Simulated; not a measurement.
**Question.** Volume from LDA minus that from PBE (% of the latter), each on its own relaxed cell (plane waves, PAW; no spin–orbit coupling, no Hubbard U), over 13 phases of the class «elements»: what sign and size do you expect?

**Answer.** Mean -6.9 %, median -7.1 %, mean absolute 6.9 %; eight in ten lie between -9.1 and -4.2 %, and 0 % are above zero.

Some cases that may be named, with their rank among the 13 from the lowest: Ga, α-Ga -9.6 % (rank 1); Bi, A7 (α-As type) -9.1 % (rank 2); Ge, diamond -7.1 % (rank 7); Zr, hcp (Mg type) -6.9 % (rank 8); Al, fcc (Cu type) -4.1 % (rank 12); Os, hcp (Mg type) -4.0 % (rank 13).

The phases are those computed here (of each formula those with measured values and the lowest at some level), not a balanced benchmark, and neither functional is the truth. Pairs that end in unlike spin orders or unlike minima (c/a over 6 % apart, 30 % for weakly bound crystals), magnets with 4f shells, solids of gases and phases set aside for tests are left out.

All cells were relaxed under the symmetry of their starts (and spin orders); stability against distortions was not tested throughout. Named crystals with no word on spin ran without spin polarisation. Scalar-relativistic: spin–orbit coupling is off unless named, which matters more the heavier the elements.

Potentials: the earlier of the program's two PAW sets. The files were generated under PBE; for other functionals the program regenerates the frozen cores, and for LDA and PBEsol the local potential too.

The program is a plane-wave DFT code.
